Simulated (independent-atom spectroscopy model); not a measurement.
Calculated for a thin film: kinematic factor at the mean atomic weight, Rutherford cross section in the laboratory frame with L'Ecuyer screening, area = atoms × cross section. Energy loss, isotope splitting and nuclear resonances are left out, resolution is ideal, and atoms about as light as the ion give no peak. Conditions: 2 MeV ⁴He ions, scattering angle 150°.

**Question.** Which composition gives this spectrum?

| energy (keV) | relative intensity |
| --- | --- |
| 1552 | 8.6 |
| 1614 | 91.3 |
| 1821 | 100.0 |

In this model the signal per atom, relative to the largest, is 0.173 for the peak at 1552, 0.228 for the peak at 1614, 1.00 for the peak at 1821.

A. TbGa₆Co₆
B. Tb₂Ga₈Co
C. Tb₂GaCo₂
D. Tb₃GaCo₃

**Answer.** B. Assignments: 1552 Co, 1614 Ga, 1821 Tb. Intensity over signal per atom gives Co 8.6/0.173 ≈ 50, Ga 91.3/0.228 ≈ 400, Tb 100.0/1.00 ≈ 100, in the ratio 1 : 8 : 2.
